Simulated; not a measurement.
**Question.** Free-standing sheets of SrTe, P-3m1 layer and BaS, P-3m1 layer are relaxed with the unnamed program at the r²SCAN+D4 level (PAW). Aligned at the vacuum level, what band offsets and what type of junction result?

**Answer.** SrTe: VBM -5.41, CBM -1.92 eV; BaS: VBM -4.28, CBM -1.04 eV. Valence offset 1.13 eV (BaS higher), conduction offset 0.88 eV (SrTe lower): type II (staggered).

Mismatch of the primitive lattice constants: 5.538 against 5.256 Å, 5.4 %.

Natural alignment of Kohn–Sham levels: no interface dipole, strain or quasiparticle shift.

All cells were relaxed under the symmetry of their starts (and spin orders); stability against distortions was not tested throughout. Scalar-relativistic: spin–orbit coupling is off unless named, which matters more the heavier the elements. Constructed layers (a layer type filled with these elements): SrTe, P-3m1 layer; BaS, P-3m1 layer.

Potentials: the later of the program's two PAW sets.

Edges and masses are those of Kohn–Sham bands, whose gap is no quasiparticle gap.
